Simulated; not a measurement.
BiB (wurtzite, P6_3mc) at seven volumes, HSE06 (plane waves, PAW), shape and atoms relaxed at each. One row is withheld.

| V (Å³/atom) | P (GPa) | gap on the k-mesh (eV) |
|---|---|---|
| 18.374 | 10.01 | 1.04 |
| 18.980 | 6.11 | 0.90 |
| 19.586 | 2.80 | 0.76 |
| 20.191 | 0.00 | 0.65 |
| 20.797 | -2.38 | 0.53 |
| 21.403 | -4.39 | 0.43 |
| 22.009 | ? | ? |

**Question.** Fit the shown pressures and predict the withheld one.

**Answer.** P = (3/2)B₀(x^(7/2) − x^(5/2))[1 + (3/4)(B′ − 4)(x − 1)] with x = (V₀/V)^(2/3). Least squares on the six rows gives V₀ = 20.191 Å³/atom, B₀ = 85.9 GPa, B′ = 4.48. At V = 22.009, x = 0.9441 and P = -6.11 GPa. The run itself gave -6.09 GPa.

**Question.** Do the same for the gap.

**Answer.** A parabola in y = ln(V/V₀) gives E_g = 0.64 + (-3.9)y + (3)y² eV; at y = 0.0862 that is 0.33 eV. The run gave 0.33 eV.

The cell is a constructed one: a structure type filled with these elements; neither database checked (COD, Materials Project) lists it. Its standing as an ambient phase is unchecked. Symmetry was held in the HSE06 relaxation; its stability against distortions is not shown here. Spin–orbit coupling is left out wherever it is not named.

Potentials: the later of the program's two PAW sets.
